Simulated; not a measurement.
## LuAs, single run

Launch command:

```bash
dft run input.yaml --threads 1 --pin off --max-ram 2560MiB --backend cpu --events-out ev --progress --plain --runs-dir out
```

The input file (plane waves):

```yaml
crystal:
  lattice:
    - [0.0, 2.862438, 2.862438]
    - [2.862438, 0.0, 2.862438]
    - [2.862438, 2.862438, 0.0]
  atoms:
    - { symbol: Lu, position: [0.0, 0.0, 0.0] }
    - { symbol: As, position: [0.5, 0.5, 0.5] }
  symmetry: { tolerance: 0.0003 }
kpoints:
  mp_grid: { grid: [5, 5, 5], shift: [0, 0, 0] }
magnetization:
  spin_polarized: false
scf:
  occupations: { method: fermi_dirac, width: 0.0172 }
  max_iter: 1
hamiltonian:
  pseudopotentials: { kind: paw }
  xc: pbesol
basis:
  ecutwfc: 420
output:
  forces: true
  stress: true
  eigenvalues: true
```

Origin of the cell: a known structure type with other elements, at an estimated volume, so it need not be a known compound.

Output (shortened):

```
Pseudopotentials: kind: paw
Pseudopotential: Lu, paw, valence charge 25, recommended cutoff 420 eV (normal), Lu.paw
Pseudopotential: As, paw, valence charge 15, recommended cutoff 420 eV (normal), As.paw
Functional definition: PBEsol
  exchange = pbesol_x
  correlation = pbesol_c
Crystal: 2 atoms, lattice volume = 46.907 Å³
Basis set: ecut = 420 eV, 941 PW (Γ), exchange–correlation on 60×60×60 points (8 copies of the dense FFT grid, shifted against one another)
Bands: 24, of which v1, the nominal top of the filled ones, is band 20 counted from 1 (19 counted from 0)
Symmetry: 48 space group operations
Space group: Fm-3m (ITA 225), of the structure as read, at distance tolerance 1.1e-3 Å
k-points: 10 of 125
[… 4 lines left out …]
Initial density: superposition of atomic densities (neutral atoms: chi_scale 0, normalization atom), corrected by the library's trained network
Functional: x = pbesol(κ = 0.804, μ = 0.123457), c = pbesol(β = 0.046)
SCF iter   1: F=—  HF=-19427.378690 eV  Δρ=1.36e-3  dr2=6.39e-4
Error: did not converge after 1 iterations: onsite_residual = 8.83e-4 (threshold 1.00e-7), under the density mixer `msr1`, which `scf.mixing.algorithm: auto` chose by the deck's other keys (t […]
```

Q: What went wrong?

A: It holds too few SCF iterations: `scf.max_iter` typed as 1. No converged result was reached.

Time: 1.2 s on 1 thread of Arm Neoverse N1 (shared host), peak memory 0.26 GiB, from the program's own first density.
